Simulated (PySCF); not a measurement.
# CH7GaO (SMILES O.[CH3][GaH2]): values from several kinds of calculation

```tsv
quantity	value	level	conditions
dipole moment	3.61 D	HF/def2-TZVPD, PySCF	[1]
dipole moment	3.43 D	PBE/def2-TZVPD, PySCF	[1]
highest occupied level	-10.27 eV	HF/def2-TZVPD, PySCF	[1]
highest occupied level	-6.13 eV	PBE/def2-TZVPD, PySCF	[1]
mean static polarisability	50.6 bohr³	HF/def2-TZVPD, PySCF	[1]
mean static polarisability	58.8 bohr³	PBE/def2-TZVPD, PySCF	[1]
orbital gap	11.34 eV	HF/def2-TZVPD, PySCF	[1]
orbital gap	4.51 eV	PBE/def2-TZVPD, PySCF	[1]
```

[1] gas phase, geometry ωB97X-D3(BJ)/def2-SVP.

Levels differ between rows, so values are not all on one footing.
